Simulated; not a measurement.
**Data sheet: LiTaO$_{3}$ (DFT)**

LiTaO3:
```yaml
crystal:
  lattice:
    - [3.91965, 0.00000, 0.00000]
    - [0.00000, 3.91965, 0.00000]
    - [0.00000, 0.00000, 3.99915]
  atoms:
    - { symbol: Ta, position: [0.50000, 0.50000, 0.40862] }
    - { symbol: Li, position: [0.00000, 0.00000, 0.15064] }
    - { symbol: O, position: [0.50000, 0.50000, 0.86650] }
    - { symbol: O, position: [0.50000, 0.00000, 0.34012] }
    - { symbol: O, position: [0.00000, 0.50000, 0.34012] }
```

Space group P4mm (No. 99); conventional cell a = b = 3.920 Å, c = 3.999 Å, α = β = γ = 90.00°.

Method: DFT-PBEsol with PAW potentials. Geometry: relaxed at this level of theory. Other levels are named where they apply.

**Cell and energy**

| Quantity | Value |
|---|---|
| Volume per atom | 12.29 Å³ |
| Density | 6.38 g/cm³ |
| Formation energy from the elements (no fitted shifts) | -2.65 eV/atom |

**Electronic structure**

| Property | Result |
|---|---|
| Band gap | 2.21 eV (indirect) |
| Valence-band maximum | at R |
| Conduction-band minimum | at Γ |
| Smallest direct gap on the standard path | 3.11 eV |
| Electron effective mass | 0.31, 0.31, 14 mₑ (principal values) |
| Electron effective mass with spin–orbit coupling | 0.32, 0.32, 10 mₑ (principal values) |
| Hole effective mass with spin–orbit coupling | 1.2, 2.1, 2.2 mₑ (principal values) |
| Gap with spin–orbit coupling | 2.19 eV |

**Mechanics**

| Item | Value |
|---|---|
| Elastic constants (relaxed ions, GPa) | C11 = 353, C12 = 45.2, C13 = 98.9, C33 = 240, C44 = 46.4, C66 = 98.1 |
| Mechanical stability | stable (all eigenvalues of C positive) |
| Hill bulk and shear moduli | 158 and 77.0 GPa |
| Young's modulus | 199 GPa |
| Poisson's ratio | 0.29 |
| Debye temperature from the elastic constants | 500 K |
| Piezoelectric stress constants (proper, relaxed ions, C/m²) | e15 = e24 = 1.29, e31 = e32 = 0.05, e33 = 3.59 |

**Dielectric response**

| Quantity | Value |
|---|---|
| Electronic dielectric constant ε∞ (DFPT) | 4.55 (xx = yy), 4.36 (zz) |
| Static dielectric constant ε0 (ions relaxed, cell fixed) | 39.0 (xx = yy), 15.0 (zz) |
| Born charges (a third of the trace) | Ta +7.33, Li +1.08, O -2.90 to -2.60 e |
| Largest static χ(2) component | 26 pm/V |

**Phonons**

| Item | Value |
|---|---|
| Highest zone-centre frequency (without LO–TO term) | 692 cm^-1 |
| Zone-centre stability | no imaginary mode at Γ |

The start of the workflow was typed in or built on a structure type; neither database checked (COD, Materials Project) lists it. It is not the phase usual at ambient conditions (space group No. 161). The PBEsol relaxation kept the symmetry of its start. No spin polarisation was allowed. Signs of piezoelectric constants follow the polarity of the cell as given. The references are the lowest solids computed at this level, not always the standard phases (solids in place of the gases). Spin–orbit coupling is left out wherever it is not named.

Potentials: the earlier of the program's two PAW sets. The files were generated under PBE; for other functionals the program regenerates the frozen cores, and for LDA and PBEsol the local potential too.
